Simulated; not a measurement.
Crystals of one structure type (anti-CdI2 type), relaxed and computed with DFT-PBE with PAW potentials.

```
crystal  a (Å)  V (Å³/atom)  ΔH_f (eV/atom)  B₀ by P(V) fit (GPa)
-------  -----  -----------  --------------  --------------------
Y2N      3.511        21.26           -1.04                  72.3
Mo2N     2.865        12.23           -0.08                   287
Ta2N     3.099        13.55           -0.80                   268
W2N      2.818        12.35            0.09                   328
```

Constructed cells (a structure type filled with these elements, in neither database checked): Y2N, anti-CdI2 type; Mo2N, anti-CdI2 type; W2N, anti-CdI2 type. All cells were relaxed under the symmetry of their starts (and spin orders); stability against distortions was not tested throughout. Rows with no word on spin ran without spin polarisation. Spin–orbit coupling is left out wherever it is not named.

Potentials: the later of the program's two PAW sets.

Formation energies count from the lowest solids of the elements computed at the same level, not from gases.
